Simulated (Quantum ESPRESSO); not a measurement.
## Band energies of CsPbCl₃

```
CELL_PARAMETERS angstrom
      3.96292     2.28799     3.26076
     -3.96292     2.28799     3.26076
      0.00000    -4.57598     3.26076
ATOMIC_POSITIONS crystal
  Cl 0.50000 0.01845 0.98155
  Cl 0.98155 0.50000 0.01845
  Cl 0.01845 0.98155 0.50000
  Cs 0.50000 0.50000 0.50000
  Pb 0.00000 0.00000 0.00000
```

PBE (pw.x of Quantum ESPRESSO, ONCV potentials, without SOC); path ΓLB1,BZΓX,QFP1Z,LP; energies in eV from the valence-band maximum.

| k (1/Å) | point | band 18 | band 19 | band 20 | band 21 | band 22 | band 23 | band 24 | band 25 |
|---|---|---|---|---|---|---|---|---|---|
| 0.00 | Γ | -2.53 | -2.50 | -2.42 | -2.42 | -2.40 | 3.46 | 4.40 | 4.40 |
| 0.28 |  | -2.58 | -2.52 | -2.47 | -2.46 | -2.30 | 3.94 | 4.64 | 4.78 |
| 0.56 | L | -2.64 | -2.54 | -2.52 | -2.50 | -1.61 | 3.07 | 4.79 | 5.21 |
| 0.95 |  | -2.79 | -2.39 | -2.35 | -2.24 | -1.20 | 2.56 | 3.79 | 3.88 |
| 1.15 |  | -2.78 | -2.22 | -2.19 | -2.13 | -0.55 | 2.19 | 2.64 | 2.74 |
| 1.34 | B1 | -2.66 | -2.14 | -2.09 | -2.09 | 0.00 | 2.04 | 2.05 | 2.05 |
| 1.34 | B | -2.66 | -2.14 | -2.09 | -2.09 | 0.00 | 2.04 | 2.05 | 2.05 |
| 1.35 | Z | -2.66 | -2.14 | -2.09 | -2.09 | 0.00 | 2.05 | 2.05 | 2.05 |
| 1.54 |  | -2.74 | -2.18 | -2.17 | -2.16 | -0.56 | 2.24 | 2.61 | 2.65 |
| 1.74 |  | -2.84 | -2.32 | -2.29 | -2.26 | -1.52 | 3.09 | 3.61 | 3.68 |
| 2.12 |  | -2.56 | -2.54 | -2.43 | -2.40 | -2.36 | 3.73 | 4.56 | 4.61 |
| 2.32 | Γ | -2.53 | -2.50 | -2.42 | -2.42 | -2.40 | 3.46 | 4.40 | 4.40 |
| 2.71 |  | -2.62 | -2.56 | -2.48 | -2.31 | -2.16 | 4.11 | 4.28 | 4.72 |
| 2.91 |  | -2.68 | -2.66 | -2.52 | -2.19 | -1.33 | 3.14 | 3.21 | 5.04 |
| 3.10 | X | -2.71 | -2.69 | -2.60 | -2.11 | -0.79 | 2.60 | 2.61 | 4.94 |
| 3.10 | Q | -2.71 | -2.69 | -2.60 | -2.11 | -0.79 | 2.60 | 2.61 | 4.94 |
| 3.11 | F | -2.71 | -2.69 | -2.60 | -2.11 | -0.79 | 2.60 | 2.61 | 4.94 |
| 3.38 |  | -2.65 | -2.33 | -2.32 | -2.11 | -0.60 | 2.31 | 2.33 | 3.59 |
| 3.66 | P1 | -2.66 | -2.14 | -2.09 | -2.09 | 0.00 | 2.04 | 2.05 | 2.05 |
| 3.66 | Z | -2.66 | -2.14 | -2.09 | -2.09 | 0.00 | 2.05 | 2.05 | 2.05 |
| 4.45 | L | -2.64 | -2.54 | -2.52 | -2.50 | -1.61 | 3.07 | 4.79 | 5.21 |
| 4.71 |  | -2.68 | -2.50 | -2.42 | -2.35 | -1.44 | 2.82 | 4.42 | 4.73 |
| 5.23 | P | -2.66 | -2.14 | -2.09 | -2.09 | 0.00 | 2.04 | 2.05 | 2.05 |

The PBE gap is direct, 2.04 eV at B1.

Spin-orbit coupling is left out; with 6p states at a band edge it can lower the gap by many tenths of an eV, most of a small gap.

Geometry relaxed with PBEsol.

The structure is a Materials Project entry; no match was found in the copy of COD used, and its stability was not checked.
